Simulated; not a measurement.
An input:

Input:
```yaml
crystal:
  lattice:
    - [0.0, 3.0296398781, 3.0296398781]
    - [3.0296398781, 0.0, 3.0296398781]
    - [3.0296398781, 3.0296398781, 0.0]
  atoms:
    - { symbol: Ta, position: [0.5, 0.5, 0.5] }
    - { symbol: Ta, position: [0.75, 0.75, 0.75] }
kpoints:
  mp_grid: { grid: [12, 12, 12] }
hamiltonian:
  xc: r2scan
  pseudopotentials: { kind: paw }
scf:
  occupations: { method: gaussian, width: 0.1 }
relax:
  f_tol: 0.002
  max_steps: 60
  cell: { stress_tol: 0.008 }
output: { eigenvalues: true }
```

### Question
How many symmetry operations and irreducible k-points will the run report?

### Answer
48 operations, 72 of 1728 k-points.

### Question
With a cutoff of 500 eV, how many plane waves at Γ?

### Answer
1411.

It took roughly 27 core-seconds on shared server cores.

Space group Fd-3m (diamond). The start of the workflow was typed in or built on a structure type; neither database checked (COD, Materials Project) lists it. It is not the phase usual at ambient conditions (space group No. 229). The r²SCAN relaxation kept the symmetry of its start; whether a distortion lowers the energy is not shown. The run is not spin-polarised. Scalar-relativistic: spin–orbit coupling is off unless named, which matters more the heavier the elements.

Potentials: the later of the program's two PAW sets.

The program is a plane-wave DFT code.
